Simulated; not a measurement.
SnSe:
```cif
data_Se2Sn2
_chemical_formula_sum 'Sn2 Se2'
_space_group_name_H-M_alt 'P 1'
_space_group_IT_number 1
_cell_length_a 6.10641
_cell_length_b 6.10641
_cell_length_c 6.04928
_cell_angle_alpha 90.000
_cell_angle_beta 90.000
_cell_angle_gamma 143.007
loop_
_space_group_symop_operation_xyz
  'x, y, z'
loop_
_atom_site_label
_atom_site_type_symbol
_atom_site_fract_x
_atom_site_fract_y
_atom_site_fract_z
_atom_site_occupancy
Sn1 Sn 0.15574 0.84426 0.25000 1
Sn2 Sn 0.84426 0.15574 0.75000 1
Se1 Se 0.81884 0.18116 0.25000 1
Se2 Se 0.18116 0.81884 0.75000 1
```

Relaxed with r²SCAN+D4.

**Question.** Decompose the optical modes at the zone centre into irreducible representations, and say which are infrared and Raman allowed.

**Answer.** Point group mmm: Γ_opt = 2Ag + 2B1g + B1u + B2u + 2B3g + B3u. Infrared: B1u, B2u, B3u. Raman: Ag, B1g, B3g.

**Question.** Assign frequencies (DFPT, the unnamed program at the r²SCAN+D4 level (PAW); without the LO–TO term).

**Answer.** B1u 55i, B1g 33, B3g 40, Ag 40, B3g 125, B3u 144, B1g 149, Ag 195, B2u 203 cm⁻¹.

Subscripts of B labels follow the axes of the standard setting.

Space group Cmcm. This is a known high-temperature phase of the composition, computed here at zero pressure and temperature. Symmetry was held in the r²SCAN+D4 relaxation. At this level the phase is dynamically unstable (imaginary phonons). Scalar-relativistic: spin–orbit coupling is off unless named, which matters more the heavier the elements.

Potentials: the later of the program's two PAW sets.
